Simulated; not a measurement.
Data:

ZrN:
```xyz
2
Lattice="0.0000 2.2761 2.2761 2.2761 0.0000 2.2761 2.2761 2.2761 0.0000" Properties=species:S:1:pos:R:3 pbc="T T T"
N      0.0000     0.0000     0.0000
Zr     2.2761     2.2761     2.2761
```

This is the PBEsol-relaxed structure.

Task: All from PBEsol (plane waves, PAW), unless another level is named. Give the electronic character.

Result: metallic (no gap).

Task: Give the formation energy from the elements (no fitted shifts).

Result: -1.92 eV/atom.

Task: Give the density of states at the Fermi level.

Result: 0.33 states/eV per atom (mean over ±0.08 eV).

Task: And the gap with spin–orbit coupling?

Result: none (metallic).

Space group Fm-3m (rock salt). The PBEsol relaxation kept the symmetry of its start. No spin polarisation was allowed. With an odd number of electrons in the cell and no spin polarisation, the count alone makes it a metal. The references are the lowest solids computed at this level, not always the standard phases (solids in place of the gases). Scalar-relativistic: spin–orbit coupling is off unless named, which matters more the heavier the elements.

Potentials: the later of the program's two PAW sets.
